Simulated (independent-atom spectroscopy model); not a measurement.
# Y: photoelectron survey

Material: Y, density 4.449 g/cm³ (from a cell in the Crystallography Open Database). Simulated survey. Each area is atoms × Dirac-Hartree-Slater cross section × dipole angular factor (unpolarised light) × TPP-2M mean free path, with flat transmission and tabulated elemental binding energies, so there are no chemical shifts. The TPP-2M gap parameter is set to 0, which shortens the paths if the solid is an insulator. At this photon energy non-dipole terms are ignored and TPP-2M is extrapolated. Listed are full shells bound by more than 14 eV, with kinetic energy above 150 eV and area above 1 % of the strongest (a doublet is listed only if both partners pass the cuts on binding and kinetic energy, and then whole if its stronger partner passes 1 %); Auger lines and the 2s levels of N, O and F are left out, and shallow levels are bands in real solids.

Input settings:

```yaml
task: "xps"
elements: ["Y"]
counts: [1]
density: 4.449   # g/cm^3
photon_energy: 9251.7   # eV
source_analyser_angle: 90   # deg
valence_electrons: 3
tpp_gap_parameter: 0.0   # eV
```

Conditions: photon energy 9251.7 eV, 90° between source and analyser.

Peaks as binding energy (eV) (assignment, relative intensity): 23.1 (Y 4p3/2, 1.9), 24.4 (Y 4p1/2, 1.1), 43.8 (Y 4s, 3.4), 155.8 (Y 3d5/2, 1.4), 157.7 (Y 3d3/2, 0.99), 298.8 (Y 3p3/2, 14.5), 310.6 (Y 3p1/2, 8.2), 392.0 (Y 3s, 21.2), 2080.0 (Y 2p3/2, 82.1), 2156.0 (Y 2p1/2, 45.9), 2373.0 (Y 2s, 100.0).
